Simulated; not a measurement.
# Rb2Ba8LiSb6O2: Coordination and ¹³⁵Ba quadrupole coupling

Cell: a Materials Project structure (computed, not necessarily an observed phase), taken as it stands.

```cif
data_Rb2Ba8LiSb6O2
_symmetry_space_group_name_H-M 'Fmm2'
_symmetry_Int_Tables_number 42
_cell_length_a 12.8107
_cell_length_b 17.0136
_cell_length_c 13.1686
_cell_angle_alpha 90.000
_cell_angle_beta 90.000
_cell_angle_gamma 90.000
loop_
_atom_site_label
_atom_site_type_symbol
_atom_site_symmetry_multiplicity
_atom_site_Wyckoff_symbol
_atom_site_fract_x
_atom_site_fract_y
_atom_site_fract_z
Rb Rb 8 d 0.2450 0.5000 0.7444
Ba3 Ba 16 e 0.6546 0.3519 0.5039
Ba6 Ba 8 c 0.5000 0.8257 0.3463
Ba8 Ba 8 c 0.5000 0.8481 0.6515
Li Li 4 a 0.5000 0.5000 0.8215
Sb12 Sb 8 d 0.8859 0.5000 0.4919
Sb13 Sb 4 a 0.5000 0.5000 0.3699
Sb15 Sb 4 a 0.5000 0.5000 0.6233
Sb16 Sb 8 b 0.2500 0.2500 0.2494
O O 8 c 0.5000 0.7450 0.5050
```

One atom of each set is listed; the run and its k-mesh use a cell of 19 atoms with edges of 10.76, 9.19, 10.65 Å.

The numbers come from a DFT calculation (PBE, plane waves and PAW, scalar-relativistic, 420 eV cutoff, Γ-centred 4×4×4 k-points, Fermi–Dirac smearing 0.05 eV).

Q(¹³⁵Ba) = 153.0 mb.

Task: Rank these Ba sites by |C_Q|, smallest first.
A. Ba8: 1 O at 2.61 Å, 5 Sb at 3.64–3.87 Å; also 2 Ba at 3.92–4.04 Å
B. Ba3: 1 O at 2.58 Å, 5 Sb at 3.57–3.97 Å; also 4 Ba at 3.96–4.39 Å
C. Ba6: 1 O at 2.50 Å

Result: B (25.2 MHz, η = 0.35), A (39.5 MHz, η = 0.49), C (45.1 MHz, η = 0.44).

At Ba3 and Ba8 V_zz points along its shortest bond, to O (within 6°) in each case.

With no gap above 0.1 eV, as in a metal, the gradients can converge slowly in k. Without spin–orbit coupling (the program notes it for Ba and Sb) the gradients can shift by some per cent, and by up to a factor of two, as the program warns.

Run time: the run behind this (19 atoms in its input) took 3.3 min of wall time on 2 threads of Arm Neoverse V1, with a peak memory of 1.9 GiB. Command: `dft run input.yaml --threads 2 --pin off --max-ram 5120MiB --backend cpu --events-out ev --progress --plain --runs-dir out`. The host was shared, and the program was a development build.
